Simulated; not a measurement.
Ta₂GeN:
```
Ta2GeN
1.0
    3.22611     0.00000     0.00000
   -1.61305     2.79389     0.00000
    0.00000     0.00000    12.16633
Ge Ta N
2 4 2
Direct
  0.33333   0.66667   0.75000
  0.66667   0.33333   0.25000
  0.33333   0.66667   0.09162
  0.66667   0.33333   0.59162
  0.66667   0.33333   0.90838
  0.33333   0.66667   0.40838
  0.00000   0.00000   0.00000
  0.00000   0.00000   0.50000
```

Relaxed with PBEsol. Special points in fractions of this cell's reciprocal vectors: Γ (0.000, 0.000, 0.000); M (0.500, 0.000, 0.000); K (0.333, 0.333, 0.000); A (0.000, 0.000, 0.500); L (0.500, 0.000, 0.500); H (0.333, 0.333, 0.500).

**Question.** List the band energies nearest the Fermi level at these points for the unnamed program at the PBEsol level (PAW).

**Answer.** In eV from the Fermi level; about four levels below and three above (degenerate sets whole), none deeper than 8.9 eV; points with the same levels are listed once.

```tsv
k	below	above
Γ	-1.38 -1.38 -0.20 -0.19 -0.19	0.58 0.66 0.66
M	-3.42 -3.27 -0.57 -0.08	0.75 0.80 1.22
K	-2.15 -0.84 -0.84 -0.09	0.07 0.07 1.74
A	-1.45 -1.45 -1.45 -1.45 -0.60 -0.60	0.14 0.14 0.14 0.14
L	-3.35 -3.35 -0.34 -0.34	0.73 0.73 1.61 1.61
H	-1.27 -1.27 -1.03 -1.03	0.27 0.27 2.41 2.41
```

Space group P6_3/mmc. The start of the workflow was typed in or built on a structure type; neither database checked (COD, Materials Project) lists it. Whether it is the stable phase at ambient conditions was not checked. The cell was relaxed with PBEsol under the symmetry of its start; its stability against distortions is not shown here. The run is not spin-polarised. Spin–orbit coupling is left out wherever it is not named.

Potentials: the earlier of the program's two PAW sets. The files were generated under PBE; for other functionals the program regenerates the frozen cores, and for LDA and PBEsol the local potential too.
